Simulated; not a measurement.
Y$_{2}$In:
```
CELL_PARAMETERS angstrom
      5.39011     0.00000     0.00000
     -2.69506     4.66797     0.00000
      0.00000     0.00000     6.77246
ATOMIC_POSITIONS crystal
  Y  0.00000 0.00000 0.00000
  Y  0.00000 0.00000 0.50000
  Y  0.33333 0.66667 0.75000
  Y  0.66667 0.33333 0.25000
  In 0.33333 0.66667 0.25000
  In 0.66667 0.33333 0.75000
```
The run started spin-polarised and ended ferromagnetic, with ↓ as the majority spin.

Relaxed with r²SCAN. Special points in fractions of this cell's reciprocal vectors: Γ (0.000, 0.000, 0.000); M (0.500, 0.000, 0.000); K (0.333, 0.333, 0.000); A (0.000, 0.000, 0.500); L (0.500, 0.000, 0.500); H (0.333, 0.333, 0.500).

List the band energies nearest the Fermi level at these points for DFT-r²SCAN with PAW potentials.

In eV from the Fermi level; about four levels below and three above (degenerate sets whole), none deeper than 8.9 eV; points with the same levels are listed once.

| k | below | above |
|---|---|---|
| Γ ↑ | -2.01 -2.01 -0.66 -0.66 -0.50 | 0.12 0.12 0.65 0.65 |
| M ↑ | -1.01 -0.76 -0.74 -0.61 | 0.76 0.89 1.25 |
| K ↑ | -1.95 -1.95 -0.95 -0.95 -0.33 | 0.25 0.38 1.14 1.14 |
| A ↑ | -1.58 -1.58 -1.58 -1.58 -1.32 -1.32 | 0.73 0.73 0.73 0.73 |
| L ↑ | -1.06 -1.06 -0.84 -0.84 | 0.65 0.65 1.05 1.05 |
| H ↑ | -1.94 -1.94 -0.85 -0.85 | 0.86 0.86 1.21 1.21 |
| Γ ↓ | -0.45 -0.45 -0.35 -0.35 | 1.81 2.28 2.28 |
| M ↓ | -1.28 -1.23 -1.03 -0.83 | 0.10 0.39 0.79 |
| K ↓ | -1.13 -1.13 -0.89 -0.14 | 0.06 0.31 0.31 |
| A ↓ | -0.15 -0.15 -0.15 -0.15 | 0.97 0.97 3.13 3.13 3.13 3.13 |
| L ↓ | -0.96 -0.96 -0.08 -0.08 | 0.17 0.17 1.23 1.23 |
| H ↓ | -2.43 -2.43 -0.91 -0.91 | 0.25 0.25 0.33 0.33 |

Space group P6_3/mmc. The workflow started from a Materials Project entry (that database holds measured and hypothetical structures alike); the Crystallography Open Database files this formula in space group No. 194, but the cells were not matched. Whether it is the stable phase at ambient conditions was not checked. The r²SCAN relaxation kept the symmetry of its start; whether a distortion lowers the energy is not shown. Magnetic state: ferromagnetic, chosen from 3 collinear starts compared on coarse meshes (ties went to the first, and starts can fall back to one state), not a proven ground state. Other orbital occupations within this spin state were not tried. Spin–orbit coupling is left out wherever it is not named.

Potentials: the later of the program's two PAW sets.
